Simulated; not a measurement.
HgBr:
```cif
data_Br4Hg4
_chemical_formula_sum 'Hg4 Br4'
_space_group_name_H-M_alt 'I4/mmm'
_space_group_IT_number 139
_space_group_name_Hall '-I 4 2'
_cell_length_a 4.66780
_cell_length_b 4.66780
_cell_length_c 11.26382
_cell_angle_alpha 90.000
_cell_angle_beta 90.000
_cell_angle_gamma 90.000
loop_
_atom_site_label
_atom_site_type_symbol
_atom_site_symmetry_multiplicity
_atom_site_Wyckoff_symbol
_atom_site_fract_x
_atom_site_fract_y
_atom_site_fract_z
_atom_site_occupancy
Hg1 Hg 4 e 0.00000 0.00000 0.11452 1
Br1 Br 4 e 0.00000 0.00000 0.34332 1
```
(The calculation used a cell of 4 atoms; values per cell refer to that cell.)

Relaxed with r²SCAN+D4.

### Question
Give the optical modes at the zone centre with their infrared and Raman activity from DFPT, r²SCAN+D4 (plane waves, PAW).

### Answer
Transverse frequencies, without the LO–TO term; a row sums one degenerate level.

| ω (cm⁻¹) | degeneracy | IR ((D/Å)²/amu) | Raman (Å⁴/amu) | activity | symmetry |
|---|---|---|---|---|---|
| 37 | 2 | 0.00 | 58 | Raman | Eg |
| 48 | 2 | 2.95 | 0 | IR | Eu |
| 90 | 2 | 0.00 | 25 | Raman | Eg |
| 129 | 1 | 0.00 | 940 | Raman | A1g |
| 156 | 1 | 5.16 | 0 | IR | A2u |
| 210 | 1 | 0.00 | 190 | Raman | A1g |

### Question
How high does the top mode go among those that the LO–TO term moves?

### Answer
90 cm⁻¹ for q along x, 90 cm⁻¹ for q along y, 188 cm⁻¹ for q along z.

The workflow started from a Materials Project entry (that database holds measured and hypothetical structures alike); the Crystallography Open Database files this formula in space group No. 139, but the cells were not matched. Whether it is the stable phase at ambient conditions was not checked. Symmetry was held in the r²SCAN+D4 relaxation; of distortions, only those at the zone centre were tested. Spin–orbit coupling is left out wherever it is not named.

Potentials: the later of the program's two PAW sets.
